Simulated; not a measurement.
GaN (zinc blende, space group No. 216) under volume change, r²SCAN in a plane-wave PAW code, scaled uniformly.

```
V (Å³/atom)  E − E(relaxed) (meV/atom)  P (GPa)  gap on the k-mesh (eV)
-----------  -------------------------  -------  ----------------------
10.350                            66.8    22.71                    2.80
10.691                            28.1    13.91                    2.58
11.033                             6.7     6.41                    2.37
11.374                             0.0     0.01                    2.17
11.715                             5.9    -5.44                    1.97
12.056                            22.6   -10.08                    1.78
12.398                            48.4   -14.03                    1.59
```

Q: What does a third-order Birch–Murnaghan fit give for V₀, B₀ and B′?

A: V₀ = 11.37 Å³/atom, B₀ = 196 GPa, B′ = 4.3.

Q: How does the gap respond to pressure near equilibrium?

A: dE_g/d ln V ≈ -6.7 eV, so dE_g/dP = −(dE_g/d ln V)/B₀ ≈ 34 meV/GPa (for the gap sampled on this mesh).

Space group F-43m (zinc blende). The r²SCAN relaxation kept the symmetry of its start; phonons on a q-mesh show no instability. Spin–orbit coupling is left out wherever it is not named.

Potentials: the later of the program's two PAW sets.
